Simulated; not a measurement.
AlN (rock salt), relaxed with r²SCAN+D4 (plane waves, PAW): a = 4.0249 Å, b = 4.0249 Å, c = 4.0249 Å, α = 90.00°, β = 90.00°, γ = 90.00°.

| Property | Result |
|---|---|
| gap (eV) | 5.61 |
| ΔH_f (eV/atom) | -1.52 |
| B₀ by P(V) fit (GPa) | 281 |
| K_Hill (GPa) | 281 |
| G_Hill (GPa) | 247 |
| electron conductivity mass (mₑ) | 0.39 |
| Θ_D (K) | 1250 |

Problem. The same phase is relaxed and computed with LDA in the same code. What are the cell and these values now?

Solution. a = b = c = 4.010 Å, α = β = γ = 90.00°.

gap (eV): 4.71
ΔH_f (eV/atom): -1.57
B₀ by P(V) fit (GPa): 276
K_Hill (GPa): 277
G_Hill (GPa): 241
electron conductivity mass (mₑ): 0.40
Θ_D (K): 1230

Not the usual ambient phase: AlN, rock salt. All cells were relaxed under the symmetry of their starts (and spin orders); stability against distortions was not tested throughout.

Potentials: the earlier of the program's two PAW sets. The files were generated under PBE; for other functionals the program regenerates the frozen cores, and for LDA and PBEsol the local potential too.

The program is a plane-wave DFT code.

Formation energies count from the lowest solids of the elements computed at the same level, not from gases.
